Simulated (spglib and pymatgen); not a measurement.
A powder of BiPt is hexagonal.

Simulated powder pattern, Cu Kα, λ = 1.54184 Å (kinematic, ideal powder, no thermal factors, no anomalous dispersion; the 18 strongest lines at most, above 1 %, up to 2θ = 90°):

```
2θ (°)  I/Imax (%)
------  ----------
23.44           19
28.52           89
40.34          100
41.20           86
47.94          2.9
50.87           19
55.38           15
59.02           34
65.02          2.3
67.45           17
67.73          6.8
71.30          7.1
72.75          1.7
74.51           35
75.09           15
82.45           25
85.81          9.1
89.44           10
```

Q: Index the lines and give the lattice centring and cell parameters.

A: Centring P, a = 4.3823 Å, b = 4.3823 Å, c = 5.5342 Å, α = 90.00°, β = 90.00°, γ = 120.00°. Lines: 23.44° (1 0 -1 0), 28.52° (1 0 -1 1), 40.34° (1 0 -1 2), 41.20° (1 1 -2 0), 47.94° (2 0 -2 0), 50.87° (2 0 -2 1), 55.38° (1 0 -1 3), 59.02° (2 0 -2 2), 65.02° (2 1 -3 0), 67.45° (2 1 -3 1), 67.73° (0004), 71.30° (2 0 -2 3), 72.75° (1 0 -1 4), 74.51° (2 1 -3 2), 75.09° (3 0 -3 0), 82.45° (1 1 -2 4), 85.81° (2 1 -3 3), 89.44° (2 2 -4 0). The structure behind the pattern has space group P6₃/mmc (No. 194); the lines alone need not fix it.

Coordinates from mp-1066078 of the Materials Project (computed, not measured). Analysis: spglib and pymatgen, 0.01 Å.
